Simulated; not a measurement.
In r²SCAN (plane waves, PAW), ZrS in the tetragonal phase (P4/nmm; Zr on 2c, S on 2c) relaxes to a = 3.601 Å, c = 5.556 Å. Its formation energy from the elements is -1.67 eV/atom, with no fitted shifts.

Electronic character: metallic (no gap).

The first step of the workflow began from a Materials Project structure, measured or hypothetical; the Crystallography Open Database files this formula in space group No. 129, but the cells were not matched. Its standing as an ambient phase is unchecked. The r²SCAN relaxation kept the symmetry of its start; its stability against distortions is not shown here. No spin polarisation was allowed. The references are the lowest solids computed at this level, not always the standard phases. Scalar-relativistic: spin–orbit coupling is off unless named, which matters more the heavier the elements.

Potentials: the earlier of the program's two PAW sets. The files were generated under PBE; for other functionals the program regenerates the frozen cores, and for LDA and PBEsol the local potential too.
